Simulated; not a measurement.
Q: Each is relaxed and computed with LDA (plane waves, PAW). Which is the only metal?
A) LiF, rock salt
B) ScC, rock salt
C) RbCl, rock salt
D) CF4, C2/c (F on 8f, C on 4e, F on 8f)

A: B, ScC, rock salt. ScC: metal; RbCl: gap 4.85 eV (direct); LiF: gap 9.70 eV; CF4: gap 9.50 eV (indirect). Standing as an ambient phase not checked: ScC, rock salt. Gas or liquid at ambient conditions: CF4, C2/c (F on 8f, C on 4e, F on 8f). Weakly bound layers, chains or molecules computed without a dispersion correction, so cells and soft constants are ill determined: CF4, C2/c (F on 8f, C on 4e, F on 8f). All cells were relaxed under the symmetry of their starts (and spin orders); stability against distortions was not tested throughout. Rows with no word on spin ran without spin polarisation. Spin–orbit coupling is left out wherever it is not named.

Potentials: the later of the program's two PAW sets.
